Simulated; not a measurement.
SnS (space group Pnma)

```
CELL_PARAMETERS angstrom
     21.96359     0.00000     0.00000
      0.00000     3.95429     0.00000
      0.00000     0.00000     4.18376
ATOMIC_POSITIONS crystal
  Sn 0.05894 0.75000 0.89142
  Sn 0.55894 0.75000 0.89142
  Sn 0.44106 0.25000 0.10858
  Sn 0.94106 0.25000 0.10858
  Sn 0.19106 0.25000 0.39142
  Sn 0.69106 0.25000 0.39142
  Sn 0.30894 0.75000 0.60858
  Sn 0.80894 0.75000 0.60858
  S  0.42693 0.75000 0.52561
  S  0.92693 0.75000 0.52561
  S  0.07307 0.25000 0.47439
  S  0.57307 0.25000 0.47439
  S  0.32307 0.25000 0.02561
  S  0.82307 0.25000 0.02561
  S  0.17693 0.75000 0.97439
  S  0.67693 0.75000 0.97439
```

The atoms are displaced by Q × the pattern below (from a DFPT mode at X = (0.5, 0.0, 0.0), largest move 1; Q in Å), at fixed cell. It is one choice among 2 degenerate patterns. (q is in reciprocal vectors of the primitive cell; the cell shown is doubled to hold the pattern.)

```json
[
 {"atom": "Sn1", "x": "0.184", "y": "0.000", "z": "-0.230"},
 {"atom": "Sn2", "x": "-0.184", "y": "0.000", "z": "0.230"},
 {"atom": "Sn3", "x": "0.084", "y": "0.000", "z": "-0.028"},
 {"atom": "Sn4", "x": "-0.084", "y": "0.000", "z": "0.028"},
 {"atom": "Sn5", "x": "-0.164", "y": "0.000", "z": "-0.246"},
 {"atom": "Sn6", "x": "0.164", "y": "0.000", "z": "0.246"},
 {"atom": "Sn7", "x": "-0.003", "y": "0.000", "z": "-0.091"},
 {"atom": "Sn8", "x": "0.003", "y": "0.000", "z": "0.091"},
 {"atom": "S9", "x": "0.019", "y": "0.000", "z": "0.060"},
 {"atom": "S10", "x": "-0.019", "y": "0.000", "z": "-0.060"},
 {"atom": "S11", "x": "0.100", "y": "0.000", "z": "0.906"},
 {"atom": "S12", "x": "-0.100", "y": "0.000", "z": "-0.906"},
 {"atom": "S13", "x": "-0.032", "y": "0.000", "z": "0.415"},
 {"atom": "S14", "x": "0.032", "y": "0.000", "z": "-0.415"},
 {"atom": "S15", "x": "-0.104", "y": "0.000", "z": "0.995"},
 {"atom": "S16", "x": "0.104", "y": "0.000", "z": "-0.995"}
]
```

These are LDA (plane waves to 420 eV, PAW, scalar-relativistic) values and carry that method's errors. k mesh 2×8×8 (Γ-centred), Fermi-Dirac smearing 0.05 eV. Energies are smeared free energies. SnS was relaxed with its symmetry unable to fall. ΔE is measured from the undisplaced structure.

```
Q (Å)   ΔE (meV/cell)
------  -------------
-0.180            338
-0.150            235
-0.120            151
-0.090             85
-0.060       withheld
-0.030              9
0.000               0
0.030               9
0.060        withheld
0.090              85
0.120             151
0.150             235
0.180             338
```

Problem. Fit an even polynomial form (powers 2, 4) to the given rows and predict ΔE at Q = 0.060.

Solution. Least squares on the 11 given rows: ΔE = (10510)·Q² + (-2366)·Q⁴, in meV/cell with Q in Å; root-mean-square residual 0.2 meV/cell. At 0.060 the fit gives 38 meV/cell; the calculation gives 38 meV/cell, the same to the digits shown. The quadratic term alone would give 38 meV/cell.

(For displaced atoms, the force is minus the slope of the energy, and its curvature is a force constant, which sets phonon frequencies.)
